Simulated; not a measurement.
## Data sheet: Rb₂S (DFT)

Rb2S:
```yaml
crystal:
  lattice:
    - [0.00000, 3.88511, 3.88511]
    - [3.88511, 0.00000, 3.88511]
    - [3.88511, 3.88511, 0.00000]
  atoms:
    - { symbol: Rb, position: [0.75000, 0.75000, 0.75000] }
    - { symbol: Rb, position: [0.25000, 0.25000, 0.25000] }
    - { symbol: S, position: [0.00000, 0.00000, 0.00000] }
```

Space group Fm-3m (No. 225), anti-fluorite; conventional cell a = b = c = 7.770 Å, α = β = γ = 90.00°.

Method: r²SCAN (plane waves, PAW). Geometry: relaxed at this level of theory. Other levels are named where they apply.

### Cell and energy

| Property | Result |
|---|---|
| Volume per atom | 39.09 Å³ |
| Density | 2.87 g/cm³ |
| Formation energy from the elements (no fitted shifts) | -1.21 eV/atom |

### Electronic structure

| Item | Result |
|---|---|
| Band gap | 2.36 eV (indirect) |
| Valence-band maximum | at X |
| Conduction-band minimum | at Γ |
| Smallest direct gap on the standard path | 2.73 eV |
| Electron effective mass | 0.36 mₑ (isotropic) |
| Electron effective mass with spin–orbit coupling | 0.36 mₑ (isotropic) |
| Hole effective mass with spin–orbit coupling | 3.0 mₑ (isotropic) |
| HSE06 gap on the r²SCAN cell | 2.92 eV |
| Gap with spin–orbit coupling | 2.36 eV |

### Mechanics

| Property | Value |
|---|---|
| Bulk modulus (Birch–Murnaghan fit) | 17.5 GPa |
| Pressure derivative B′ | 4.5 |

### Charges

| Property | Value |
|---|---|
| Bader charges | Rb +0.77, S -1.55 e |

The first step of the workflow began from a Materials Project structure, measured or hypothetical; the Crystallography Open Database files this formula in space group No. 225, but the cells were not matched. Whether it is the stable phase at ambient conditions was not checked. Symmetry was held in the r²SCAN relaxation; whether a distortion lowers the energy is not shown. The references are the lowest solids computed at this level, not always the standard phases. Spin–orbit coupling is left out wherever it is not named.

Potentials: the later of the program's two PAW sets.
